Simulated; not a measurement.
Given:

CsGeI$_{3}$:
```
CELL_PARAMETERS angstrom
      4.25243     2.45514     3.62020
     -4.25243     2.45514     3.62020
      0.00000    -4.91029     3.62020
ATOMIC_POSITIONS crystal
  Cs 0.59717 0.59717 0.59717
  Ge 0.12671 0.12671 0.12671
  I  0.09034 0.09034 0.58343
  I  0.09034 0.58343 0.09034
  I  0.58343 0.09034 0.09034
```

This is the PBE-relaxed structure. Cartesian axes are those of the cell as given.

Task: All from the unnamed program at the PBE level (PAW), unless another level is named. Estimate the piezoelectric stress constants (proper, relaxed ions, C/m²).

Result: e15 = e24 = 0.46, e16 = e21 = 0.17, e22 = -0.17, e31 = e32 = 0.30, e33 = 0.71.

Task: Predict the Debye temperature from the elastic constants.

Result: 99.4 K.

Task: And the elastic constants (relaxed ions, GPa)?

Result: C11 = 18.1, C12 = 5.8, C13 = 4.1, C14 = 0.5, C33 = 10.6, C44 = 4.2.

Task: Next, the highest zone-centre frequency (without LO–TO term)?

Result: 130 cm⁻¹.

Space group R3m. The first step of the workflow began from a Materials Project structure, measured or hypothetical; the Crystallography Open Database files this formula in space group No. 160, but the cells were not matched. Whether it is the stable phase at ambient conditions was not checked. The PBE relaxation kept the symmetry of its start; of distortions, only those at the zone centre were tested. Scalar-relativistic: spin–orbit coupling is off unless named, which matters more the heavier the elements.

Potentials: the later of the program's two PAW sets.
